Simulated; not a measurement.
An input:

Input:
```yaml
crystal:
  lattice:
    - [4.9465259841, 0.0, 0.0]
    - [-2.473262992, 4.2838171627, 0.0]
    - [0.0, 0.0, 5.4393387437]
  atoms:
    - { symbol: O, position: [0.4124667045, 0.2672457882, 0.2147274108] }
    - { symbol: O, position: [0.7327542118, 0.1452209164, 0.5480607441] }
    - { symbol: O, position: [0.8547790836, 0.5875332955, 0.8813940774] }
    - { symbol: O, position: [0.2672457882, 0.4124667045, 0.7852725892] }
    - { symbol: O, position: [0.1452209164, 0.7327542118, 0.4519392559] }
    - { symbol: O, position: [0.5875332955, 0.8547790836, 0.1186059226] }
    - { symbol: Si, position: [0.4701661169, 0.0, 0.3333333333] }
    - { symbol: Si, position: [0.0, 0.4701661169, 0.6666666667] }
    - { symbol: Si, position: [0.5298338831, 0.5298338831, 0.0] }
kpoints:
  mp_grid: { grid: [7, 7, 5] }
basis: { xc_grid: 2 }
hamiltonian:
  xc: pbesol
  pseudopotentials: { kind: paw }
scf:
  occupations: { method: gaussian, width: 0.01 }
relax:
  f_tol: 0.002
  max_steps: 60
  cell: { stress_tol: 0.015 }
output: { eigenvalues: true }
```

Task: How many symmetry operations and irreducible k-points will the run report?

Result: 6 operations, 32 of 245 k-points.

Task: With a cutoff of 420 eV, how many plane waves at Γ?

Result: 2221.

It took about 80 core-seconds (a rough figure) on shared server cores.

Space group P3_121. Symmetry was held in the PBEsol relaxation.

Potentials: the later of the program's two PAW sets.

The program is a plane-wave DFT code.
